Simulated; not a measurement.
Al3GaN4 and its competing phases

Computed with an electronic-structure code, DFT PBE, scalar-relativistic, plane waves, PAW. All cells share a 420 eV cutoff and Γ-centred k meshes spaced at most about 0.3 Å⁻¹ (2π included). No spin polarisation.

Formation energies are uncorrected and refer to the elements' standard structures at the same level (N₂ as a molecule).

All energies are static (0 K, no zero-point motion).

The competitors are the elements and 8 reference phases of this chemical system (from databases or known types: Al2GaN3, Al3Ga, Al3GaN4, AlGa3, AlGa3N4, AlGaN2, AlN, GaN), relaxed at the same level; other known phases may be missing.

The candidate was reached from: Al and Ga ordered on rock salt sites.

```
Al Ga N
1.0
    -2.06124    2.06124    4.12766
     2.06124   -2.06124    4.12766
     2.06124    2.06124   -4.12766
Al Ga N
3 1 4
Direct
  0.00000 0.00000 0.00000
  0.25000 0.75000 0.50000
  0.75000 0.25000 0.50000
  0.50000 0.50000 0.00000
  0.75618 0.75618 0.00000
  0.24382 0.24382 0.00000
  0.50000 0.00000 0.50000
  0.00000 0.50000 0.50000
```

The lowest competing mixture at this composition:

```json
{"phase": "AlN", "space group": "P6_3mc (No. 186)", "source": "COD", "share of atoms": "0.7500", "ΔE_f (eV/atom)": "-1.368"}
{"phase": "GaN", "space group": "P6_3mc (No. 186)", "source": "Materials Project", "share of atoms": "0.2500", "ΔE_f (eV/atom)": "-0.443"}
```

Q: What are the hull's energy here, the candidate's formation energy and its margin?

A: The hull lies at -1.137 eV/atom, the weighted sum of the last column. The candidate has -0.865 eV/atom, which is 0.27 eV/atom above it. The candidate matches no cell in the subsets of the Crystallography Open Database and the Materials Project at hand. The margin is far too high for a likely synthesis.
